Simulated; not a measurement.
TiO$_{2}$ (rutile, P4_2/mnm) at seven volumes, PBE (plane waves, PAW), shape and atoms relaxed at each. One row is withheld.

| V (Å³/atom) | P (GPa) | gap on the k-mesh (eV) |
|---|---|---|
| 9.692 | ? | ? |
| 10.011 | 14.77 | 1.91 |
| 10.331 | 6.72 | 1.88 |
| 10.650 | 0.01 | 1.86 |
| 10.970 | -5.48 | 1.86 |
| 11.289 | -9.89 | 1.88 |
| 11.609 | -13.30 | 1.93 |

Task: Fit the shown pressures and predict the withheld one.

Result: P = (3/2)B₀(x^(7/2) − x^(5/2))[1 + (3/4)(B′ − 4)(x − 1)] with x = (V₀/V)^(2/3). Least squares on the six rows gives V₀ = 10.649 Å³/atom, B₀ = 200 GPa, B′ = 5.89. At V = 9.692, x = 1.0648 and P = 24.83 GPa. The run itself gave 24.36 GPa.

Task: Do the same for the gap.

Result: A parabola in y = ln(V/V₀) gives E_g = 1.86 + (-0.2)y + (11)y² eV; at y = -0.0942 that is 1.98 eV. The run gave 1.96 eV.

The cell was relaxed with PBE under the symmetry of its start. No spin polarisation was allowed.

Potentials: the later of the program's two PAW sets.
